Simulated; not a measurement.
Computed with an electronic-structure code (plane waves, PAW, 500 eV cutoff): r²SCAN, scalar-relativistic, collinear spin, Γ-centred 10×10×5 mesh, 0.05 eV Gaussian smearing; PAW files: the program's generated set soft_2.

The calculation on XTe, where X is one element, gave:

```json
{"Space group": "R-3m (No. 166)", "Conventional cell": "a = 4.112 Å, b = 4.112 Å, c = 12.338 Å, α = 90.00°, β = 90.00°, γ = 120.00°", "Volume": "30.11 Å³/atom", "Band gap": "zero (metallic)", "Density of states at the Fermi level": "about 0.8 states/(eV·atom)", "Magnetic state": "antiferromagnetic", "Site spin moments": "X 1.59, -1.59 μB", "Spin moment of the cell": "0.00 μB", "Bader charges": "X 1.38; Te -1.38 e", "f electrons (orthogonalised atomic orbitals)": "X 1.99", "Formation energy from the elements (0 K, uncorrected)": "-0.79 eV/atom"}
```

Sites: X on 3b, Te on 3a.

**Question.** Which element is X?
A. Ac
B. Fr
C. Bi
D. Pa

**Answer.** D. X is Pa, so the compound is PaTe.

The cell was built from a prototype; rock salt is the usual structure of such lanthanide and actinide compounds.

For elements this heavy, spin–orbit coupling would shift levels and gaps; it isn't included here. The run wasn't fully tested for a lower electronic state. Site moments are of spin, integrated over atomic spheres.
